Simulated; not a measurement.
# Structure search for K₂TaO₃

Method: DFT PBE, scalar-relativistic, plane waves, PAW. All cells share a 420 eV cutoff and Γ-centred k meshes spaced at most about 0.3 Å⁻¹ (about 0.25 or finer for metals, 2π included). Spin is collinear in cells that carry moments; the others ran without spin or lost their moments.

Energies over the elements count from the elements' standard structures at the same level (O₂ as a molecule), with no fitted energy shifts.

All energies are static (0 K, no zero-point motion). Larger cells and other orderings weren't all tried, so the list isn't exhaustive. Spin–orbit coupling, which can matter for Ta, is left out. In P-6m2, R-3m an odd number of electrons in the primitive cell allows no gap without spin; a larger cell or a magnetic state could open one. A magnetic state wasn't ruled out in cells without spin, among them P-6m2, R-3m. Another magnetic order may lie lower.

Invented guesses were relaxed alike, and ends that match in structure, energy and magnetic state were merged. ΔE counts from the first row. Coordination counts O atoms around K and Ta (those within 1.25 times the shortest such distance or 1.15 times the sum of covalent radii; the shortest distance is added where it is long for a bond; a slash parts the counts of unlike sites). The ends were matched against large subsets of the Crystallography Open Database and the Materials Project, so a missing match doesn't prove that a structure is unreported.

| # | reached from | type and space group | atoms | Å³/atom | coordination | ΔE (meV/atom) | gap on mesh (eV) | moments | in databases |
| --- | --- | --- | --- | --- | --- | --- | --- | --- | --- |
| 1 | random cell | P-6m2 (No. 187) | 6 | 19.4 | K 3/6 from 3.4 Å, Ta 6 | 0 | 0.00 | none | no match |
| 2 | Er2AlFe3 type (R-3m) | R-3m (No. 166) | 6 | 13.8 | K 3, Ta 6 | 266 | 0.00 | none | no match |
| 3 | random cell | P-4m2 (No. 115) | 6 | 24.3 | K 2, Ta 4 | 323 | 0.00 | parallel, 0.4 μB | no match |
| 4 | LaGa2Rh3 type (P6/mmm) | P6/mmm (No. 191) | 6 | 19.8 | K 6, Ta 12 from 3.6 Å | 2661 | 0.00 | opposed, unequal moments (Ta +2.2, O -0.9 μB) | no match |

The lowest: Space group P-6m2 (No. 187), hexagonal, a = 6.811 Å, c = 2.894 Å. Around K on its first site lie 2 K at 2.89 Å; around K on its second site lie 3 O at 2.45 Å and 2 K at 2.89 Å; Ta has 6 O at 2.07 Å and 2 Ta at 2.89 Å; O has 2 Ta at 2.07 Å and 1 K at 2.45 Å. Its energy over the elements is −1.81 eV/atom. Whether it is stable depends on the other phases of the system, which aren't compared here. An observed structure of this formula, if there is one, may be missing.

```cif
data_structure
_symmetry_space_group_name_H-M 'P-6m2'
_symmetry_Int_Tables_number 187
_cell_length_a 6.8113
_cell_length_b 6.8113
_cell_length_c 2.8945
_cell_angle_alpha 90.000
_cell_angle_beta 90.000
_cell_angle_gamma 120.000
_cell_volume 116.29
loop_
_atom_site_label
_atom_site_type_symbol
_atom_site_symmetry_multiplicity
_atom_site_Wyckoff_symbol
_atom_site_fract_x
_atom_site_fract_y
_atom_site_fract_z
_atom_site_occupancy
K1 K 1 d 0.33333 0.66667 0.50000 1
K2 K 1 f 0.66667 0.33333 0.50000 1
Ta1 Ta 1 a 0.00000 0.00000 0.00000 1
O1 O 3 k 0.87458 0.12542 0.50000 1
```

The second: Space group R-3m (No. 166), trigonal, a = 5.769 Å, c = 8.634 Å. K has 3 O at 2.36 Å, 1 K at 2.42 Å, 1 Ta at 3.11 Å, 6 O at 3.13 Å and 3 Ta at 3.34 Å; around Ta lie 6 O at 2.20 Å, 2 K at 3.11 Å and 6 K at 3.34 Å; around O lie 2 Ta at 2.20 Å and 2 K at 2.36 Å. Counting O atoms around K and Ta, the first has K 3/6 from 3.4 Å, Ta 6 and the second has K 3, Ta 6. Cells relaxed within their symmetry can be saddle points. Some candidate types were left out of the draw beforehand, so a known form may be missing.
